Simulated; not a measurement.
Input file for the unnamed code:

Unnamed-code input:
```yaml
crystal:
  lattice:
    - [0.0, 2.219418, 2.219418]
    - [2.219418, 0.0, 2.219418]
    - [2.219418, 2.219418, 0.0]
  atoms:
    - { symbol: C, position: [0.0, 0.0, 0.0] }
    - { symbol: Ta, position: [0.5, 0.5, 0.5] }
kpoints:
  mp_grid: { grid: [9, 9, 9] }
basis: { xc_grid: 2 }
hamiltonian:
  xc: pbe
  pseudopotentials: { kind: paw }
scf:
  occupations: { method: gaussian, width: 0.05 }
relax:
  f_tol: 0.02
  max_steps: 150
  cell: {}
output: { eigenvalues: true }
```

Output (shortened):

```
Relaxation: its limit of steps is 150 (relax.max_steps)
Pseudopotentials: kind: paw
Pseudopotential: C, paw, valence charge 4
Pseudopotential: Ta, paw, valence charge 13
Functional definition: PBE
Crystal: 2 atoms, lattice volume = 21.865 Å³
Basis set: ecut = 420 eV, 411 PW (Γ), exchange–correlation on 48×48×48 points (8 copies of the dense FFT grid, shifted against one another)
Bands: 13, of which v1, the nominal top of the filled ones, is band 9 counted from 1 (8 counted from 0)
Symmetry: 48 space group operations
Space group: Fm-3m (ITA 225), of the structure as read, at distance tolerance 2.8e-5 Å
k-points: 35 of 729
Initial wavefunctions: pseudopotential atomic-orbital guess
Eigensolver: davidson
Functional: x = pbe(κ = 0.804, μ = 0.2195149727645171), c = pbe(β = 0.06672455060314922)
all-band conjugate gradients solve this SCF's bands
SCF 1 converged in 6 iterations: F = -10184.360069 eV  dr2 = 4.67e-11
relax step   1: F+E_penalty+E_count = -10184.36006926 eV  Δ(F+E_penalty+E_count) = +0.000e0 eV  max|allowed force component| = 0.0 eV/Å  Δτ_max = 0.0000 Å  P = +8.685 GPa  Ω = 21.865 Å³  (6 SCF iters, dr2 threshold 1.00e-7 eV, accepted)
density extrapolation: transplant  |δρ|_rms = 4.836e-2 e/Å³  SAD shift = 3.627e-2 e/Å³
Crystal: 2 atoms, lattice volume = 22.735 Å³
Basis set: ecut = 420 eV, 459 PW (Γ), exchange–correlation on 48×48×48 points (8 copies of the dense FFT grid, shifted against one another)
Initial density: handed on by an earlier stage of this run
Initial wavefunctions: those handed on with the density
SCF 2 converged in 6 iterations: F = -10184.368846 eV  dr2 = 6.22e-11
relax step   2: F+E_penalty+E_count = -10184.36884582 eV  Δ(F+E_penalty+E_count) = -8.777e-3 eV  max|allowed force component| = 0.0 eV/Å  Δτ_max = 0.0000 Å  P = -4.406 GPa  Ω = 22.735 Å³  energy of the carried Pulay correction = -1.654e-3 eV  (6 SCF iters, …
density extrapolation: transplant  |δρ|_rms = 4.637e-2 e/Å³  SAD shift = 1.225e-2 e/Å³
Crystal: 2 atoms, lattice volume = 22.434 Å³
SCF 3 converged in 6 iterations: F = -10184.373751 eV  dr2 = 1.01e-10
relax step   3: F+E_penalty+E_count = -10184.37375119 eV  Δ(F+E_penalty+E_count) = -4.905e-3 eV  max|allowed force component| = 0.0 eV/Å  Δτ_max = 0.0000 Å  P = -0.178 GPa  Ω = 22.434 Å³  energy of the carried Pulay correction = -1.090e-3 eV  (6 SCF iters, …
density extrapolation: transplant  |δρ|_rms = 4.702e-2 e/Å³  SAD shift = 5.148e-4 e/Å³
Crystal: 2 atoms, lattice volume = 22.422 Å³
SCF 4 converged in 6 iterations: F = -10184.373782 eV  dr2 = 1.82e-13
relax step   4: F+E_penalty+E_count = -10184.37378154 eV  Δ(F+E_penalty+E_count) = -3.035e-5 eV  max|allowed force component| = 0.0 eV/Å  Δτ_max = 0.0000 Å  P = +0.004 GPa  Ω = 22.422 Å³  energy of the carried Pulay correction = -1.066e-3 eV  (6 SCF iters, …
Crystal: 2 atoms, lattice volume = 22.422 Å³
Initial wavefunctions: pseudopotential atomic-orbital guess (no wavefunctions were taken with the density)
SCF 5 converged in 8 iterations: F = -10184.374961 eV  dr2 = 1.06e-17
relax step   5: F+E_penalty+E_count = -10184.37496053 eV  Δ(F+E_penalty+E_count) = -1.179e-3 eV  max|allowed force component| = 0.0 eV/Å  Δτ_max = 0.0000 Å  P = +0.069 GPa  Ω = 22.422 Å³  stress off target by 6.95e-2 GPa  SCF on the basis re-selected at this …
density extrapolation: transplant  |δρ|_rms = 4.706e-2 e/Å³  SAD shift = 1.965e-4 e/Å³
Crystal: 2 atoms, lattice volume = 22.427 Å³
SCF 6 converged in 6 iterations: F = -10184.374953 eV  dr2 = 2.18e-14
relax step   6: F+E_penalty+E_count = -10184.37495275 eV  Δ(F+E_penalty+E_count) = +7.779e-6 eV  max|allowed force component| = 0.0 eV/Å  Δτ_max = 0.0000 Å  P = +0.000 GPa  Ω = 22.427 Å³  energy of the carried Pulay correction = -8.816e-6 eV  (6 SCF iters, …
Crystal: 2 atoms, lattice volume = 22.427 Å³
SCF 7 converged in 8 iterations: F = -10184.375017 eV  dr2 = 5.83e-17
relax step   7: F+E_penalty+E_count = -10184.37501698 eV  Δ(F+E_penalty+E_count) = -6.423e-5 eV  max|allowed force component| = 0.0 eV/Å  Δτ_max = 0.0000 Å  P = +0.002 GPa  Ω = 22.427 Å³  stress off target by 1.96e-3 GPa  SCF on the basis re-selected at this …
SCF converged after 8 iterations
Stability not checked: this state was not tested for a lower state beside it, because too few of the mixer's solves of this state at the end of the SCF gave a …
Free energy (F): -10184.375017 eV
Harris-Foulkes:  -10184.375017 eV  (|F-HF|=3.64e-12)
Internal energy: -10184.373386 eV  (E = F + TS)
E sigma→0 (E₀):  -10184.374202 eV
Entropy (-TS):   -0.001631 eV (-0.815 meV/atom)
Fermi energy:    19.674130 eV
--- Per-component energies (eV) ---
  E_band       = -69.373443
  E_kinetic    = 456.144564
  E_local      = -561.195712  (includes V_loc(G=0)·N_el)
  E_nonlocal   = 40.732957
  E_hartree    = 190.100324
  E_xc         = -267.882196
  E_vxc        = -265.455539  (∫ρ·V_xc dr)
  E_paw        = -8495.792266  (= ΣΔE_a)
  E_vpaw       = -119.800526  (= ΣTr[D̂ρ^β])
  E_aug_tail   = 0.000165  (compensation charges beyond the density's cutoff)
  E_ewald      = -1546.481222
  E_smearing   = -0.001631  (= −TS)
  E_closure    = 0.000000  (closes the sum)
  Σ components = -10184.375017   (vs F -10184.375017, Δ=0.00e0)
--- Forces (eV/Å), atoms counted from 1 ---
  atom   1  C      0.00000000     0.00000000     0.00000000
  atom   2  Ta     0.00000000     0.00000000     0.00000000
  max |Σ_I F_I| component: 0.0 eV/Å
--- Stress (GPa, compression-positive) ---
        0.001957       0.000000       0.000000
        0.000000       0.001957       0.000000
        0.000000       0.000000       0.001957
  P = ⅓ Tr σ = 0.0020 GPa (0.020 kbar)
  The stress holds the Pulay correction. Without it, at fixed plane waves, as pw.x and ABINIT print it: P = -0.2928 GPa
  The stress includes an estimate of the error left by incomplete SCF convergence (largest component 0.0000 GPa).
--- Band table (eV; the first three rows and the last of 35) ---
  k-point 0: bands = ["-49.1027", "-15.3710", "-15.3710", "-15.3710", "5.0282", "18.3997", "18.3997", "18.3997", "19.2568", "19.2568", "19.2568", "20.3511", "20.3511"]
  k-point 1: bands = ["-49.0977", "-15.4545", "-15.3795", "-15.3795", "5.3632", "17.0279", "17.4970", "17.4970", "18.9839", "18.9839", "19.9326", "22.1976", "22.1976"]
  k-point 2: bands = ["-49.0849", "-15.6603", "-15.4008", "-15.4008", "6.2918", "15.0379", "15.9933", "15.9933", "19.8389", "19.8389", "20.5437", "24.7475", "24.7475"]
  k-point 34: bands = ["-49.0461", "-15.8359", "-15.7522", "-15.5958", "8.0064", "14.0348", "14.7647", "15.0919", "20.7599", "21.7197", "23.7245", "24.7074", "26.2916"]
  band table: 13 of 13 bands, residual norms ≤ 1.0e-3 eV
--- Relaxed structure (5 steps of the walk, 5 accepted, 2 SCFs on fresh bases) ---
  F+E_penalty+E_count = -10184.37501698 eV   max|allowed force component| = 0.0 eV/Å   (the final SCF, on the basis selected at the relaxed cell)
to start a new deck from the relaxed geometry:
  cell:  # Å, volume = 22.4265 Å³
    - [0.0, 2.2382611976085824, 2.2382611976085824]
    - [2.2382611976085824, 0.0, 2.2382611976085824]
    - [2.2382611976085824, 2.2382611976085824, 0.0]
  atoms:
    - { symbol: C, position: [0.0, 0.0, 0.0] }
    - { symbol: Ta, position: [0.5, 0.5, 0.5] }
```

Cost: roughly 8 core-seconds on shared cores.

The PBE relaxation kept the symmetry of its start. The run is not spin-polarised. Spin–orbit coupling is left out wherever it is not named.

Potentials: the later of the program's two PAW sets.

The unnamed code is a plane-wave DFT program.
